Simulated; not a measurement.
SiOs, in the lowest of the structures calculated here: P2₁3 (No. 198), cP8; a = b = c = 4.789 Å, α = β = γ = 90.00°; Os 4a (0.123, 0.123, 0.123); Si 4a (0.836, 0.836, 0.836). Calculation: PBE (plane waves to 420 eV, PAW, scalar-relativistic). Element references, the lowest calculated here: Si (Fd-3m), Os (P6₃/mmc).

Task: Estimate the formation energy of this P2₁3 form of SiOs from the elements that PBE returns for this input.

Result: -0.35 eV/atom.

Static energies, no anion corrections, no zero-point energy. Values are rounded to 0.01 eV/atom. Spin-orbit coupling is missing from these energies, which matters for elements this heavy. The compounds carry no spin polarisation.
